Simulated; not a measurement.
In PBE (plane waves, PAW), TaP in the tetragonal phase (I4_1md; Ta on 4a, P on 4a) relaxes to a = 3.337 Å, c = 11.410 Å. P has 6 nearest neighbours from 2.53 Å (trigonal prismatic). Its formation energy from the elements is -0.97 eV/atom, with no fitted shifts.

Electronic character: no gap, with almost no states at the Fermi level (zero-gap or semimetallic).

The first step of the workflow began from a Materials Project structure, measured or hypothetical; the Crystallography Open Database copy checked does not list it. COD files the formula under space group No. 141, so this cell is another polymorph or a model. Whether it is the stable phase at ambient conditions was not checked. The cell was relaxed with PBE under the symmetry of its start; whether a distortion lowers the energy is not shown. The run is not spin-polarised. A small band overlap can be real or an error of a semilocal functional. The references are the lowest solids computed at this level, not always the standard phases. Scalar-relativistic: spin–orbit coupling is off unless named, which matters more the heavier the elements.

Potentials: the later of the program's two PAW sets.
